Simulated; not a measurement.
Here is the system:

NbCuN₂:
```yaml
crystal:
  lattice:
    - [1.57249, 0.90788, 5.78161]
    - [-1.57249, 0.90788, 5.78161]
    - [0.00000, -1.81575, 5.78161]
  atoms:
    - { symbol: Nb, position: [0.50000, 0.50000, 0.50000] }
    - { symbol: Cu, position: [0.00000, 0.00000, 0.00000] }
    - { symbol: N, position: [0.10574, 0.10574, 0.10574] }
    - { symbol: N, position: [0.89426, 0.89426, 0.89426] }
```

This is the r²SCAN-relaxed structure.

**Question.** All from DFT-r²SCAN with PAW potentials, unless another level is named. Predict the Bader charges.

**Answer.** Nb +2.48, Cu +0.59, N -1.53 e.

Space group R-3m. The start of the workflow was typed in or built on a structure type; neither database checked (COD, Materials Project) lists it. Whether it is the stable phase at ambient conditions was not checked. The cell was relaxed with r²SCAN under the symmetry of its start; its stability against distortions is not shown here. The workflow began spin-polarised and lost its moments.

Potentials: the earlier of the program's two PAW sets. The files were generated under PBE; for other functionals the program regenerates the frozen cores, and for LDA and PBEsol the local potential too.
